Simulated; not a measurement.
According to DFT-r²SCAN with PAW potentials, AlN in the rock salt structure (Fm-3m) relaxes to a = 4.038 Å. Al has 6 nearest neighbours from 2.02 Å (octahedral); N has 6 nearest neighbours from 2.02 Å (octahedral). Against the elements it lies at -1.46 eV/atom, with no fitted shifts.

The Kohn–Sham gap is 5.52 eV (indirect). The valence maximum lies at Γ and the conduction minimum at X (3 equivalent valleys). HSE06 on the same cell gives 6.08 eV. The electron mass is 0.34, 0.34, 0.57 mₑ (principal values).

An equation-of-state fit gives a bulk modulus of 276 GPa. The relaxed-ion elastic constants in GPa are C11 = 467, C12 = 181, C44 = 339. The elastic constants imply a Debye temperature near 1230 K. Bader charges are Al +2.54, N -2.54 e.

This is a known high-pressure phase of the composition, computed here at zero pressure and temperature. The cell was relaxed with r²SCAN under the symmetry of its start; whether a distortion lowers the energy is not shown. The volume moved by -16 % from the start of the relaxation. The references are the lowest solids computed at this level, not always the standard phases (solids in place of the gases).

Potentials: the later of the program's two PAW sets.
